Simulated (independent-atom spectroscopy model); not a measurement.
# Data sheet for PrFe₄Sb₁₂ from an independent-atom model

Density 7.939 g/cm³ (from a DFT-relaxed cell); formula mass 1830 g/mol; mass fractions Pr 7.7 %, Fe 12.2 %, Sb 80.0 %.

**Photon attenuation.** Mixture-rule values, computed from tabulated elemental coefficients (Elam et al. 2002): photoabsorption, coherent and incoherent scattering.

```
hν (keV)  μ/ρ (cm²/g)  half-value layer (mm)  photo (%)  coherent (%)  incoherent (%)
    4.83        813.7                0.00107       99.4           0.6             0.0
       5        747.9                0.00117       99.4           0.6             0.0
   8.048        274.1                0.00318       98.8           1.1             0.0
      30        8.028                  0.109       90.4           8.3             1.3
      50        10.44                 0.0836       96.0           3.0             1.1
   59.54        6.554                  0.133       94.7           3.6             1.7
     200       0.3247                   2.69       61.0           8.4            30.6
     231       0.2478                   3.52       53.1           8.4            38.5
     236       0.2387                   3.66       51.9           8.4            39.7
     300       0.1641                   5.32       38.6           7.8            53.6
```

**X-ray optical constants.** Calculated from Henke scattering factors for independent atoms, n = 1 − δ + iβ; rough below about 100 eV and near edges. The attenuation length counts photoabsorption alone, and no critical angle is given where β exceeds 0.3 δ.

| hν (eV) | δ | β | attenuation length (μm) | critical angle (°) |
| --- | --- | --- | --- | --- |
| 112 | 5.644e-02 | 2.859e-02 | 0.0308 | – |
| 250 | 8.360e-03 | 2.598e-03 | 0.152 | – |
| 277 | 6.785e-03 | 2.214e-03 | 0.161 | – |
| 352 | 4.067e-03 | 1.385e-03 | 0.202 | – |
| 392.4 | 3.116e-03 | 1.107e-03 | 0.227 | – |
| 1486.7 | 5.640e-04 | 1.919e-04 | 0.346 | – |
| 1740 | 4.219e-04 | 1.139e-04 | 0.498 | 1.66 |
| 8047.8 | 2.140e-05 | 2.548e-06 | 4.81 | 0.375 |
| 11800 | 1.005e-05 | 6.212e-07 | 13.5 | 0.257 |

The total electron density is 2.03 per Å³.

**X-ray fluorescence.** Calculated with the Sherman equation for a thick sample under monochromatic light: primary fluorescence only, ideal detector. Only a fixed set of main lines is modelled (Kα, Kβ; from Sc Lℓ, Lη, Lα, Lβ1-4,6,15, Lγ1-3; from Gd Mα and Mβ, which are rough), and Siegbahn partners within 80 eV are merged at their weighted mean. Lines under 1 keV or 0.3 % are left out.

Conditions: 59.54 keV photons, incidence 90°, take-off 30° from the surface.

```csv
energy (keV),assignment,relative intensity,depth (μm)
3.604,"Sb Lα1,2",0.35,1.5
26.111,Sb Kα2,52.6,42
26.359,Sb Kα1,100.0,43
29.710,"Sb Kβ1,3",36.1,55
30.393,Sb Kβ2,7.3,57
35.550,Pr Kα2,4.3,24
36.026,Pr Kα1,8.1,24
40.653,Pr Kβ3,1.1,32
40.748,Pr Kβ1,2.1,32
41.767,Pr Kβ2,0.74,34
```

The depth is the 1/e sampling depth of each line in this geometry.
